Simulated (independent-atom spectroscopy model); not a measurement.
Peak areas are calculated for a homogeneous solid (computed cross sections, dipole angular factors, TPP-2M paths, tabulated binding energies of the elements, no chemical shifts). The TPP-2M gap parameter is set to 0, which shortens the paths if the solid is an insulator. At this photon energy non-dipole terms are ignored and TPP-2M is extrapolated. Listed are full shells bound by more than 14 eV, with kinetic energy above 150 eV and area above 1 % of the strongest (a doublet is listed only if both partners pass the cuts on binding and kinetic energy, and then whole if its stronger partner passes 1 %); Auger lines and the 2s levels of N, O and F are left out, and shallow levels are bands in real solids. Conditions: photon energy 5414.7 eV, 60° between source and analyser; density 9.81 g/cm³.

Question: Which composition gives this spectrum?

| binding energy (eV) | relative intensity |
| --- | --- |
| 40.4 | 3.0 |
| 41.9 | 2.1 |
| 47.3 | 4.1 |
| 50.5 | 2.3 |
| 81.4 | 3.5 |
| 103.3 | 13.7 |
| 169.4 | 5.9 |
| 307.2 | 7.2 |
| 311.9 | 5.1 |
| 496.5 | 24.9 |
| 521.3 | 13.7 |
| 573.0 | 18.4 |
| 583.4 | 13.2 |
| 628.1 | 17.1 |
| 820.8 | 42.2 |
| 870.8 | 23.2 |
| 1006.0 | 23.5 |
| 3004.0 | 100.0 |
| 3146.0 | 52.8 |
| 3412.0 | 42.2 |
| 4341.0 | 94.7 |
| 4612.0 | 42.5 |
| 4939.0 | 18.9 |

In this model the signal per atom, relative to the largest, is 0.947 for the peak at 4341.0, 1.00 for the peak at 3004.0.

A. TeRh
B. Te₈Rh₃
C. Te₂Rh
D. Te₁₆Rh₉

Answer: A. Assignments: 40.4 Te 4d5/2, 41.9 Te 4d3/2, 47.3 Rh 4p3/2, 50.5 Rh 4p1/2, 81.4 Rh 4s, 103.3 Te 4p, 169.4 Te 4s, 307.2 Rh 3d5/2, 311.9 Rh 3d3/2, 496.5 Rh 3p3/2, 521.3 Rh 3p1/2, 573.0 Te 3d5/2, 583.4 Te 3d3/2, 628.1 Rh 3s, 820.8 Te 3p3/2, 870.8 Te 3p1/2, 1006.0 Te 3s, 3004.0 Rh 2p3/2, 3146.0 Rh 2p1/2, 3412.0 Rh 2s, 4341.0 Te 2p3/2, 4612.0 Te 2p1/2, 4939.0 Te 2s. Intensity over signal per atom gives Te 94.7/0.947 ≈ 100, Rh 100.0/1.00 ≈ 100, in the ratio 1 : 1.
